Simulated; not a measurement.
ZrMo$_{2}$ (cubic Laves (MgCu2 type), Fd-3m) is relaxed with PBEsol (plane waves, PAW). What lattice parameters of the conventional cell result?

a = 7.532 Å.

The workflow started from an entry of the Crystallography Open Database (COD). Its standing as an ambient phase is unchecked. The cell was relaxed with PBEsol under the symmetry of its start; its stability against distortions is not shown here. No spin polarisation was allowed.

Potentials: the later of the program's two PAW sets.
